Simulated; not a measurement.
# CaCl2 and its competing phases

Computed with DFT PBE, scalar-relativistic, plane waves, PAW. Settings: cutoff 420 eV, Γ-centred meshes spaced at most about 0.3 Å⁻¹ (2π included), Gaussian smearing. No spin polarisation.

Formation energies are uncorrected and refer to the elements' standard structures at the same level (Cl₂ as a molecule).

All energies are static (0 K, no zero-point motion).

The competitors are the elements and 2 reference phases of this chemical system (from databases or known types: CaCl, CaCl2), relaxed at the same level; other known phases may be missing.

The candidate was reached from: 3-, 6-connected net.

```yaml
crystal:
  lattice:
    - [3.47198, -3.57040, 0.00000]
    - [3.47198, 3.57040, 0.00000]
    - [0.00000, 0.00000, 6.74446]
  atoms:
    - { symbol: Ca, position: [0.31796, 0.68204, 0.20485] }
    - { symbol: Ca, position: [0.68204, 0.31796, 0.70485] }
    - { symbol: Cl, position: [0.17790, 0.33424, 0.89763] }
    - { symbol: Cl, position: [0.82210, 0.66577, 0.39763] }
    - { symbol: Cl, position: [0.33424, 0.17790, 0.39763] }
    - { symbol: Cl, position: [0.66577, 0.82210, 0.89763] }
```

Question: Is it stable, and against what?

Answer: Not the lowest form: another structure of the same formula lies lower. Its formation energy is -2.374 eV/atom. The lowest competing phase at this composition is this:

| phase | space group | source | share of atoms | ΔE_f (eV/atom) |
| --- | --- | --- | --- | --- |
| CaCl2 | Pnnm (No. 58) | COD | 1.0000 | -2.449 |

The candidate lies 75 meV/atom above this phase (76 meV/atom from unrounded values). The candidate matches no cell in the subsets of the Crystallography Open Database and the Materials Project at hand. Checks: imaginary modes on a 2×2×1 q mesh (to 46i cm⁻¹). So it is a saddle point, neither stable nor metastable.
